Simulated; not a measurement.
Input and command of a calculation (plane waves; scalar-relativistic PAW potentials unless the input names others):

```yaml
crystal:
  lattice:
    - [-2.51502206, 2.51502206, 8.82608686]
    - [2.51502206, -2.51502206, 8.82608686]
    - [2.51502206, 2.51502206, -8.82608686]
  atoms:
    - { symbol: Sr, position: [0.83496841, 0.83496841, 0.0] }
    - { symbol: Sr, position: [0.17023005, 0.17023005, 0.0] }
    - { symbol: Sr, position: [0.99808055, 0.49808055, 0.5] }
    - { symbol: Sr, position: [0.49808055, 0.99808055, 0.5] }
    - { symbol: Bi, position: [0.63778488, 0.63778488, 0.0] }
    - { symbol: Bi, position: [0.36025977, 0.36025977, 0.0] }
    - { symbol: O, position: [0.99019579, 0.99019579, 0.0] }
basis:
  ecutwfc: 420
kpoints:
  mp_grid: { grid: [8, 8, 8], kspacing: 0.3 }
hamiltonian:
  xc: pbesol
scf:
  occupations: { method: gaussian, width: 0.02 }
  max_iter: 100
output:
  forces: true
  eigenvalues: true
  stress: true
relax:
  adjacent_minimum: "off"
  f_tol: 0.005
  max_steps: 80
  cell: { stress_tol: 0.05 }
```

```bash
dft run input.yaml --threads 4 --pin off --max-ram 9216MiB --backend cpu --events-out ev --progress --plain --runs-dir out
```

Question: What is wrong with this input?

Answer: The program refuses it, because of a mesh typed together with a spacing (kpoints.mp_grid.kspacing: not typed → 0.3). Without that key it is accepted.

Abridged log:
```
Error: invalid value for `kpoints.mp_grid.kspacing`: mutually exclusive with `grid` — set one or the other
```